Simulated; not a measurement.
Level: r2SCAN, no spin polarisation; 500 eV; 5×5×5 Γ-centred mesh; fermi-dirac occupations (width 0.1 eV); the program, fixed geometry.

Computed maps in the lattice plane spanned by a (left to right, 6.34 Å, 19 points from zero) and b (bottom to top, 6.34 Å, 19 points from zero), 90° apart, at height 0.248 along c. The fields are smooth PAW ones with compensation charges, not the true ones near nuclei.

Valence density. Digits on a logarithmic scale: 0 up to 0.03 e/Å³, each further digit a factor of 1.6, 9 from 1.3 e/Å³ up:
```
5666542000000000024
3444321000122221012
1121100012345443100
0000000024567764310
0000000135789976420
0000000247899997531
0000000357999997531
0000000357999997531
0000000246899986531
1000001235677765432
2222111223455554332
4444332222333333333
5666543211111222234
6788764210000001245
8999875310000001346
9999976310000001357
9999975310000000257
8999975300000000246
7888764200000000135
```

ELF. Ten even steps from '0' (0.00) to '9' (0.90):
```
9888875100011100038
7888751001366641003
1455300015788986100
0000000157877889610
0000000478766678850
0000001687642367862
0000002787629157862
0000001688631256752
0000000278764567741
0000000027876677521
2343100002788775311
5677510000266642113
7778851000013211135
7667785100000000257
6434788500000001367
5221579720000001577
6241578730000001587
7534678720000001588
8777787400000000279
```

Problem. The cell is KGaI₄. Which atoms lie within 0.2 Å of this plane, and where (fractions of a and b)?

Solution. I at (0.64, 0.62), I at (0.12, 0.13). The whole cell:
```yaml
crystal:
  lattice:
    - [0.00000, 6.34050, 0.00000]
    - [6.34050, 0.00000, 0.00000]
    - [3.17025, 3.17025, -5.95308]
  atoms:
    - { symbol: I, position: [0.63705, 0.62495, 0.24778] }
    - { symbol: I, position: [0.37505, 0.88483, 0.75222] }
    - { symbol: I, position: [0.11517, 0.12727, 0.24778] }
    - { symbol: I, position: [0.87273, 0.36295, 0.75222] }
    - { symbol: Ga, position: [0.75000, 0.25000, 0.50000] }
    - { symbol: K, position: [0.50000, 0.50000, 0.00000] }
```

Origin: a known structure type with other elements, at an estimated volume, so it need not be a known compound. Caveats: atoms or cell far from equilibrium.

Cost: the run behind this (6 atoms in its input) took 3.2 min of wall time on one thread (processor not recorded). The program was a development build.
